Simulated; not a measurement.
wurtzite-structured AcN

The computed numbers are results of PBEsol, scalar-relativistic (no spin polarisation) in a plane-wave PAW code at 600 eV, 8×8×6 k-mesh, Gaussian smearing of 0.05 eV. The datasets are the program's generated set soft_2.

```yaml
crystal:
  lattice:
    - [4.24046, 0.00000, 0.00000]
    - [-2.12023, 3.67234, 0.00000]
    - [0.00000, 0.00000, 6.23713]
  atoms:
    - { symbol: Ac, position: [0.66667, 0.33333, 0.01532] }
    - { symbol: Ac, position: [0.33333, 0.66667, 0.51532] }
    - { symbol: N, position: [0.66667, 0.33333, 0.60988] }
    - { symbol: N, position: [0.33333, 0.66667, 0.10988] }
```

The start was a prototype's sites filled with these elements, not a measured cell.

Cell and atoms are those of this level's equilibrium.

The cell has space group P6_3mc (read at 0.01 Å). In it the stress is -0.11, -0.11, -0.09, 0.00, 0.00, 0.00 GPa and the largest force component 0.008 eV/Å. Each change below starts from this cell, without further relaxation. Stress is in GPa, positive in compression, in the order xx, yy, zz, yz, xz, xy; energies are counted from the cell above and are free energies with the smearing's entropy, which match forces and stress in a metal.

**Question.** What happens when atom 2 (Ac) is moved by 0.08 Å along y?

**Answer.** The energy changes by 24.1 meV per cell, and the force on it along the shift is -0.618 eV/Å (−F/u = 7.73 eV/Å²). Stress: -0.92, 0.92, -0.03, 0.38, 0.00, 0.00.
| atom | Fx (eV/Å) | Fy | Fz |
| --- | --- | --- | --- |
| Ac1 | 0.000 | 0.101 | 0.011 |
| Ac2 | 0.000 | -0.618 | -0.015 |
| N3 | 0.000 | 0.488 | 0.016 |
| N4 | 0.000 | 0.029 | -0.011 |

 Spin–orbit coupling, which matters for such heavy elements, is left out.

Of two timed runs behind this (PBEsol single point; inputs of 4 atoms), the shorter took 21 s of wall time and the longer 41 s, on 4 threads of Arm Neoverse V1. Launch command: `dft run input.yaml --threads 4 --pin off --max-ram 4096MiB --backend cpu --events-out ev --progress --plain --runs-dir out`. The hosts were shared, and the program was a development build.
